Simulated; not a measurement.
## Ta3Ru (Fm-3m), stationary points along a deformation path

Computed with DFT PBEsol, scalar-relativistic, plane waves, PAW. The runs took a 420 eV cutoff, a Γ-centred 14×14×14 mesh and Gaussian smearing (0.15 eV). Spin–orbit coupling is left out, which can shift energies with elements as heavy as these. No spin polarisation. Energies are free energies at this smearing, counted from the undisturbed cell; pressure is positive in compression.

The starting cell (relaxed at this level; with this scan's settings it stands at 0.1 GPa; it needn't be the usual structure):

```xyz
4
Lattice="0.0000 3.1961 3.1961 3.1961 0.0000 3.1961 3.1961 3.1961 0.0000" Properties=species:S:1:pos:R:3 pbc="T T T"
Ta    1.5981    1.5981    1.5981
Ta    4.7942    4.7942    4.7942
Ta    3.1961    3.1961    3.1961
Ru    0.0000    0.0000    0.0000
```

At fixed volume and fractional coordinates, lengths along (0.000, 0.000, 1.000) are scaled against those across it; ρ is that ratio over its starting value. V = 16.325 Å³/atom. Δσ is the stress along the axis less the mean stress across it (compression positive).

```csv
ρ,ΔE (meV/atom),Δσ (GPa),space group
0.650,793.1,61.34,I4/mmm
0.707,533.5,32.21,I4/mmm
0.780,371.5,22.28,I4/mmm
0.850,206.0,32.47,I4/mmm
0.920,56.8,20.28,I4/mmm
0.960,13.2,9.74,I4/mmm
1.000,0.0,0.00,Fm-3m
1.050,16.9,-9.95,I4/mmm
1.100,62.0,-18.30,I4/mmm
1.200,193.3,-23.34,I4/mmm
1.300,306.9,-17.06,I4/mmm
1.414,352.0,2.93,I4/mmm
1.500,315.2,13.82,I4/mmm
```

Question: How does the stress give the slope of the energy, and where is the energy stationary?

Answer: Along the path d ln(length) is 2/3 d ln ρ on the axis and −1/3 d ln ρ across it, so dE/d ln ρ = −(2/3) V Δσ: the energy falls with ρ where Δσ is positive. Δσ vanishes or changes sign at ρ = 1.000 (Fm-3m), a minimum at 0.0 meV/atom; between ρ = 1.300 and 1.414, a maximum (near 1.40 by linear interpolation). Pairs of stationary points between two samples would go unseen, and could change a minimum read from distant neighbours into a maximum. At ρ = 1.000 the cell is cubic, where symmetry alone makes the stress isotropic and the slope zero.

Question: Which shear constant sets the curvature at ρ = 1?

Answer: For a cubic crystal E/V = (2/3) C (ln ρ)² with C = C′ = (C11 − C12)/2, so Δσ = −2C ln ρ. The parabola of Δσ against ln ρ through ρ = 0.960, 1 and 1.050 gives C ≈ 111 GPa with the ions clamped, rough because the steps are large.

Question: Integrate that slope from ρ = 1 to 1.200 by the trapezoid rule.

Answer: With V/N in Å³ and 1 eV/Å³ = 160.2 GPa the slopes at ρ = 1.000, 1.050, 1.100, 1.200 are 0, 676, 1243, 1585 meV/atom per unit of ln ρ. The steps add 16.5 + 44.6 + 123.0 = 184.2 meV/atom, against 193.3 from the energies; the trapezoid rule misses the curvature of the slope within each step.

In a metal these slopes depend on the k mesh and the smearing.

Cost: 13 runs of about 1.8 core-minutes in all, on AMD EPYC 9R45 (Zen 5) (shared hosts).